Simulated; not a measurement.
One crystal and one scan (scan of one atom of the cell) at two levels, PBE (plane waves to 420 eV, PAW, scalar-relativistic) and r2SCAN (plane waves to 500 eV, PAW, scalar-relativistic), each from its own relaxed cell and on its own mesh. The cell shown is that of PBE.

Starting cell, FeCo (CsCl type):

```xyz
2
Lattice="2.8451 0.0000 0.0000 0.0000 2.8451 0.0000 0.0000 0.0000 2.8451" Properties=species:S:1:pos:R:3 pbc="T T T"
Fe     0.0000     0.0000     0.0000
Co     1.4225     1.4225     1.4225
```

In this cell atom 2 (Co, nearest neighbour Fe at 2.464 Å; its periodic images, 2.8 Å or more away, move with it) is moved by s along Cartesian z, unit vector (0.000, 0.000, 1.000); all other atoms and the cell stay fixed.

The energy includes the smearing's −TS. FeCo was relaxed with its symmetry unable to fall. Relaxed FeCo ends ferromagnetic. Other magnetic orders were not checked, so this need not be the ground state. (PBE) Relaxed FeCo ends ferromagnetic. (r2SCAN) On this mesh the relaxed cell isn't quite at rest: it carries a pressure of 0.1 GPa (compression positive) at the zero of the scan. (r2SCAN) Relaxed FeCo ends ferromagnetic. With partly filled bands, energies and forces of such displacements shift with the k mesh and the smearing. Both scans cover s from -0.250 to 0.250 Å.

ΔE (meV/cell), each from the undisplaced structure of its own level:

```json
[
 {"s (Å)": "-0.250", "PBE": "208", "r2SCAN": "withheld"},
 {"s (Å)": "-0.200", "PBE": "131", "r2SCAN": "165"},
 {"s (Å)": "-0.150", "PBE": "73", "r2SCAN": "93"},
 {"s (Å)": "-0.100", "PBE": "32", "r2SCAN": "41"},
 {"s (Å)": "-0.050", "PBE": "8", "r2SCAN": "10"},
 {"s (Å)": "0.000", "PBE": "0", "r2SCAN": "0"},
 {"s (Å)": "0.050", "PBE": "8", "r2SCAN": "10"},
 {"s (Å)": "0.100", "PBE": "32", "r2SCAN": "41"},
 {"s (Å)": "0.150", "PBE": "73", "r2SCAN": "93"},
 {"s (Å)": "0.200", "PBE": "131", "r2SCAN": "165"},
 {"s (Å)": "0.250", "PBE": "208", "r2SCAN": "withheld"}
]
```

Problem. Estimate the r2SCAN value at -0.250 from the PBE value there and the ratio of the two levels in the two nearest given rows on that side of the minimum.

Solution. At -0.200 and -0.150 the ratio r2SCAN/PBE averages 1.267, which gives 1.267 × 208 = 264 meV/cell. The calculation gives 258 meV/cell, +24.0 % against PBE.

(For displaced atoms, the force is minus the slope of the energy, and its curvature is a force constant, which sets phonon frequencies.)
